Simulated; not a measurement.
Mn: collinear spin orders tried at one geometry (relaxed with r²SCAN+D4), each a single point on a coarse k-mesh and not all checked for lower states; spin gives the starting moment in μB.

A:
```yaml
crystal:
  lattice:
    - [2.77635, 0.00000, 0.00000]
    - [-1.38818, 2.40439, 0.00000]
    - [0.00000, 0.00000, 4.47969]
  atoms:
    - { symbol: Mn, position: [0.33333, 0.66667, 0.00000], spin: 3.8 }
    - { symbol: Mn, position: [0.66667, 0.33333, 0.50000], spin: -3.8 }
```

B:
```yaml
crystal:
  lattice:
    - [5.08417, 1.38818, 0.00000]
    - [-5.08417, 1.38818, 0.00000]
    - [-2.27416, 0.00000, 4.23705]
  atoms:
    - { symbol: Mn, position: [0.37500, 0.62500, 0.04167], spin: 3.8 }
    - { symbol: Mn, position: [0.62500, 0.37500, 0.95833], spin: 3.8 }
    - { symbol: Mn, position: [0.87500, 0.12500, 0.54167], spin: -3.8 }
    - { symbol: Mn, position: [0.12500, 0.87500, 0.45833], spin: -3.8 }
```

C:
```yaml
crystal:
  lattice:
    - [4.47969, 0.00000, 0.00000]
    - [0.00000, 2.77635, 0.00000]
    - [0.00000, 0.00000, 4.80878]
  atoms:
    - { symbol: Mn, position: [0.75000, 0.50000, 0.16667], spin: 3.8 }
    - { symbol: Mn, position: [0.25000, 0.50000, 0.83333], spin: 3.8 }
    - { symbol: Mn, position: [0.75000, 0.00000, 0.66667], spin: -3.8 }
    - { symbol: Mn, position: [0.25000, 0.00000, 0.33333], spin: -3.8 }
```

D:
```yaml
crystal:
  lattice:
    - [2.77635, 0.00000, 0.00000]
    - [-1.38818, 2.40439, 0.00000]
    - [0.00000, 0.00000, 8.95938]
  atoms:
    - { symbol: Mn, position: [0.33333, 0.66667, 0.87500], spin: 3.8 }
    - { symbol: Mn, position: [0.66667, 0.33333, 0.12500], spin: 3.8 }
    - { symbol: Mn, position: [0.33333, 0.66667, 0.37500], spin: -3.8 }
    - { symbol: Mn, position: [0.66667, 0.33333, 0.62500], spin: -3.8 }
```

E:
```yaml
crystal:
  lattice:
    - [2.77635, 0.00000, 0.00000]
    - [-1.38818, 2.40439, 0.00000]
    - [0.00000, 0.00000, 4.47969]
  atoms:
    - { symbol: Mn, position: [0.33333, 0.66667, 0.25000], spin: 3.8 }
    - { symbol: Mn, position: [0.66667, 0.33333, 0.75000], spin: 3.8 }
```

Order them by energy (lowest first) at the unnamed level the program at the r²SCAN+D4 level (PAW).

C (0 meV/atom), B (93 meV/atom), D (117 meV/atom), A (165 meV/atom), E (192 meV/atom)

Largest site moments (Löwdin): A 3.94, B 3.94, C 4.02, D 3.86, E 3.87 μB.

Space group P6₃/mmc (hcp), spins left aside. A made-up cell: these elements were put on the sites of a structure type; neither database checked (COD, Materials Project) lists it. It is not the phase usual at ambient conditions (space group No. 217). The cell was relaxed with r²SCAN+D4, and all five orders are compared on the same undistorted hcp lattice; whether a distortion lowers the energy is not shown. The runs shown start from the moments given; the last run of the workflow is antiferromagnetic, chosen from 5 collinear starts compared on coarse meshes (ties went to the first, and starts can fall back to one state), not a proven ground state. For itinerant 3d metals, meta-GGAs of the SCAN family and hybrids are commonly reported to give too large moments. The pairwise dispersion correction was not fitted to metals.

Potentials: the later of the program's two PAW sets.
